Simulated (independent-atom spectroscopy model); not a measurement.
**Angle-resolved photoemission from 2.9 nm Ru on Si**

Model calculation of the angle-resolved photoelectron peak ratio of a uniform film on a substrate, with effective attenuation lengths from TPP-2M inelastic mean free paths (nominal band gaps) corrected for elastic scattering by the single-scattering albedo, Dirac-Hartree-Slater cross sections, magic-angle geometry in the dipole approximation. Angles are from the surface normal. Film Ru (11.92 g/cm³) on Si (2.33 g/cm³), photon energy 1486.7 eV, peaks Ru 3d5/2 (film) and Si 2s (substrate).

Attenuation lengths: 1.28 nm for the film peak in the film, 1.39 nm for the substrate peak in the film and 2.75 nm in the substrate.

The ratio is R = R∞·[1 − exp(−d/(L_f cos θ))]/exp(−d/(L_s cos θ)), with L_f and L_s the first two lengths and R∞ = 5.014 the ratio of the bulk signals, which holds the third.

| emission angle (°) | film/substrate ratio |
| --- | --- |
| 0 | 35.9 |
| 10 | 37.3 |
| 20 | 41.7 |
| 30 | 51.3 |
| 40 | 71.7 |
| 45 | 91.0 |
| 50 | 124 |
| 55 | 185 |
